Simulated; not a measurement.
A hypothetical carbon clathrate (empty type-II framework, not diamond; space group Fd-3m, No. 227; C on 8b, C on 32e, C on 96g) at seven volumes, the unnamed program at the PBE level (PAW), atoms relaxed at each in a fixed cubic cell. One row is withheld.

```tsv
V (Å³/atom)	P (GPa)	gap on the k-mesh (eV)
5.994	41.71	3.67
6.192	25.80	3.71
6.390	11.99	3.75
6.587	0.01	3.78
6.785	-10.40	3.80
6.982	-19.43	3.82
7.180	?	?
```

### Question
Fit the shown pressures and predict the withheld one.

### Answer
P = (3/2)B₀(x^(7/2) − x^(5/2))[1 + (3/4)(B′ − 4)(x − 1)] with x = (V₀/V)^(2/3). Least squares on the six rows gives V₀ = 6.588 Å³/atom, B₀ = 372 GPa, B′ = 3.66. At V = 7.180, x = 0.9442 and P = -27.34 GPa. The run itself gave -27.26 GPa.

### Question
Do the same for the gap.

### Answer
A parabola in y = ln(V/V₀) gives E_g = 3.78 + (0.9)y + (-3)y² eV; at y = 0.0860 that is 3.83 eV. The run gave 3.84 eV.

The start of the workflow was typed in or built on a structure type. Diamond, the usual phase of carbon in this space group, has another structure. The PBE relaxation kept the symmetry of its start; whether a distortion lowers the energy is not shown.

Potentials: the later of the program's two PAW sets.
